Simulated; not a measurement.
## Data sheet: ZrO₂ (DFT)

ZrO₂:
```
ZrO2
1.0
    3.62080     0.00000     0.00000
    0.00000     3.62080     0.00000
    0.00000     0.00000     5.28381
Zr O
2 4
Direct
  0.00000   0.00000   0.00000
  0.50000   0.50000   0.50000
  0.00000   0.50000   0.30744
  0.00000   0.50000   0.80744
  0.50000   0.00000   0.19256
  0.50000   0.00000   0.69256
```

Space group P4_2/nmc (No. 137); conventional cell a = 3.6208 Å, b = 3.6208 Å, c = 5.2838 Å, α = 90.00°, β = 90.00°, γ = 90.00°.

Method: DFT-PBE with PAW potentials. Geometry: relaxed at this level of theory. Other levels are named where they apply.

### Cell and energy

| Property | Value |
|---|---|
| Volume per atom | 11.55 Å³ |
| Density | 5.91 g/cm³ |
| Formation energy from the elements (no fitted shifts) | -3.37 eV/atom |

### Electronic structure

| Quantity | Result |
|---|---|
| Band gap | 4.04 eV (indirect) |
| Valence-band maximum | on the M–Γ line, 53 % of the way from M |
| Conduction-band minimum | at Γ |
| Smallest direct gap on the standard path | 4.14 eV |
| Electron effective mass | 0.61, 0.61, 2.3 mₑ (principal values) |
| Electron effective mass with spin–orbit coupling | 0.61, 0.61, 2.3 mₑ (principal values) |
| Hole effective mass | 0.74, 2.1, 8.3 mₑ (principal values) |
| Hole effective mass with spin–orbit coupling | 0.73, 2.1, 7.6 mₑ (principal values) |
| Gap with spin–orbit coupling | 4.04 eV |

### Mechanics

| Item | Value |
|---|---|
| Bulk modulus (Birch–Murnaghan fit) | 154 GPa |
| Pressure derivative B′ | 6.4 |

This is a known high-temperature phase of the composition, computed here at zero pressure and temperature. Symmetry was held in the PBE relaxation; its stability against distortions is not shown here. The run is not spin-polarised. The references are the lowest solids computed at this level, not always the standard phases (solids in place of the gases). Spin–orbit coupling is left out wherever it is not named.

Potentials: the earlier of the program's two PAW sets.
